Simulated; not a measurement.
## Is this CrAu2 stable against decomposition?

Level of theory: DFT PBE, scalar-relativistic, plane waves, PAW. All cells share a 420 eV cutoff and Γ-centred k meshes spaced at most about 0.3 Å⁻¹ (about 0.25 or finer for metals, 2π included). Spin is collinear.

Energies over the elements count from the elements' standard structures at the same level, with no fitted energy shifts.

Temperature and zero-point effects are left out. Spin–orbit coupling, which can matter for Au, is left out. Another magnetic order may lie lower.

The competitors are the elements and 1 reference phase of this chemical system (from databases or known types: CrAu4), relaxed at the same level; other known phases may be missing.

The candidate was reached from: MoSe2 type (P6_3/mmc).

```cif
data_structure
_symmetry_space_group_name_H-M 'P6_3/mmc'
_symmetry_Int_Tables_number 194
_cell_length_a 2.9819
_cell_length_b 2.9819
_cell_length_c 13.6820
_cell_angle_alpha 90.000
_cell_angle_beta 90.000
_cell_angle_gamma 120.000
_cell_volume 105.36
loop_
_atom_site_label
_atom_site_type_symbol
_atom_site_symmetry_multiplicity
_atom_site_Wyckoff_symbol
_atom_site_fract_x
_atom_site_fract_y
_atom_site_fract_z
_atom_site_occupancy
Cr1 Cr 2 c 0.66667 0.33333 0.75000 1
Au1 Au 4 f 0.33333 0.66667 0.90981 1
```

Q: Into what would it decompose?

A: Its formation energy is 0.294 eV/atom. The lowest competing mixture at this composition is this:

| phase | space group | source | share of atoms | ΔE_f (eV/atom) |
| --- | --- | --- | --- | --- |
| Cr | - | element | 0.3333 | -0.0003 |
| Au | - | element | 0.6667 | -0.0026 |

The lowest database cells of Cr (-0.0003) and Au (-0.0026) lie slightly below the reference, hence the non-zero entries.

The mixture lies at -0.002 eV/atom, and the candidate lies 0.30 eV/atom above it. The candidate matches no cell in the subsets of the Crystallography Open Database and the Materials Project at hand. A phase this far over the hull is unlikely to be made. It carries parallel moments up to 3.5 μB.
